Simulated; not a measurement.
# From formation energies to a reaction energy: TiRuC2

All numbers below come from an electronic-structure code, DFT PBE, scalar-relativistic, plane waves, PAW. All cells share a 420 eV cutoff and Γ-centred k meshes spaced at most about 0.3 Å⁻¹ (about 0.25 or finer for metals, 2π included). No spin polarisation.

Formation energies are uncorrected and refer to the elements' standard structures at the same level.

Temperature and zero-point effects are left out. The reference form of C is held partly by dispersion forces, which this level lacks.

A trial structure of TiRuC2 (reached from: ordered mixture on the cation sites of tungsten carbide; relaxed: space group P-6m2 (No. 187), a = 2.883 Å, c = 5.625 Å) has a formation energy of 0.152 eV/atom. At its composition the lowest mixture among the elements and 4 reference phases computed alike (others may be missing) consists of these:

| phase | source | ΔE_f (eV/atom) |
| --- | --- | --- |
| Ru (solid) | element | 0.000 |
| C (solid) | element | 0.000 |
| TiC (Fm-3m) | textbook type | -0.831 |

Task: Write the balanced decomposition and find its energy per atom, per formula unit and per mole of formula units.

Result: Balancing Ti, Ru and C gives TiRuC2 → Ru + C + TiC. The left side holds 4 atoms, and the products take 1/4 (Ru), 1/4 (C) and 2/4 (TiC) of them. The mixture therefore lies at 1/4 × (0.000) + 1/4 × (0.000) + 2/4 × (-0.831) = -0.416 eV/atom. The reaction energy is -0.416 − (0.152) = -0.568 eV/atom. Times 4 atoms that is -2.272 eV per TiRuC2, and times 96.485 it is -219 kJ per mole of TiRuC2. Decomposition is downhill, so the trial structure is unstable against this mixture.
